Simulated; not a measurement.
Input:

HgI$_{2}$ (space group P4_2/nmc)

```
HgI2
1.0
    4.41365     0.00000     0.00000
    0.00000     4.41365     0.00000
    0.00000     0.00000    12.34450
Hg I
2 4
Cartesian
  0.00000   0.00000   6.17225
  2.20683   2.20683   0.00000
  2.20683   0.00000   1.78009
  2.20683   0.00000   7.95234
  0.00000   2.20683   4.39217
  0.00000   2.20683  10.56442
```

Scan: atom 4 (I, nearest neighbour Hg at 2.835 Å; its periodic images, 4.4 Å or more away, move with it) is displaced along Cartesian x, direction (1.000, 0.000, 0.000) in Cartesian axes, by s. The other atoms stay.

All values below come from PBE-D3(BJ) (plane waves to 420 eV, PAW, scalar-relativistic). k mesh 6×6×3 (Γ-centred), Fermi-Dirac smearing 0.05 eV. The energy includes the smearing's −TS. HgI2 was relaxed with its symmetry unable to fall. Spin-orbit coupling is left out, though Hg and I are heavy. The zero of ΔE is the undisplaced structure.

The scan covers s from -0.850 to 0.850 Å in 11 points.

Task: Is the energy the same for equal positive and negative displacements?

Result: Even: the same for both signs. With its periodic images moving along, the atom's site symmetry in this cell is mm2.

Task: What force acts on the atom along the line at s = -0.850 Å?

Result: 5.61 eV/Å.

Task: What is the energy change at s = 0.850 Å?

Result: 1881 meV/cell.

Task: What is the force constant k = d²E/ds² of this move at s = 0?

Result: 3.67 eV/Å².

(For displaced atoms, the force is minus the slope of the energy, and its curvature is a force constant, which sets phonon frequencies.)
